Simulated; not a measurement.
This cell of CuCl (zinc blende) is off equilibrium:

```xyz
2
Lattice="0.0000 2.7226 2.7226 2.7226 0.0000 2.7226 2.7226 2.7226 0.0000" Properties=species:S:1:pos:R:3 pbc="T T T"
Cl     1.3613     1.3613     1.3613
Cu     0.0000     0.0000     0.0000
```

Method: r2SCAN (plane waves to 500 eV, PAW, scalar-relativistic). k mesh 11×11×11 (Γ-centred), Fermi-Dirac smearing 0.05 eV. The energy includes the smearing's −TS. Stress and pressure are positive under compression. CuCl is run without spin polarisation. CuCl was relaxed with its symmetry unable to fall.

Task: What is the stress tensor (GPa)?

Result: 
```
  -2.46     0.00     0.00
   0.00    -2.46     0.00
   0.00     0.00    -2.46
```
The pressure, a third of the trace, is -2.46 GPa.

Task: It is the relaxed cell scaled evenly to V/V₀ = 1.050, atoms relaxed where free. What is its energy relative to the relaxed cell?

Result: 7.8 meV/atom.

(Under strain, the slope of the energy per volume gives the stress and its curvature an elastic modulus.)
